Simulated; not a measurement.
C (Fd-3m), relaxed with PBE (plane waves, PAW): a = 7.513 Å, b = 7.513 Å, c = 7.513 Å, α = 90.00°, β = 90.00°, γ = 90.00°.

| Property | Value |
|---|---|
| gap (eV) | 2.28 |
| B₀ by P(V) fit (GPa) | 159 |

Q: The same phase is relaxed and computed with r²SCAN in the same code. What are the cell and these values now?

A: a = b = c = 7.474 Å, α = β = γ = 90.00°.

- gap (eV) = 2.48
- B₀ by P(V) fit (GPa) = 167

Not the usual ambient phase: C, Fd-3m (C on 32e). All cells were relaxed under the symmetry of their starts (and spin orders); stability against distortions was not tested throughout.

Potentials: the later of the program's two PAW sets.

The program is a plane-wave DFT code.
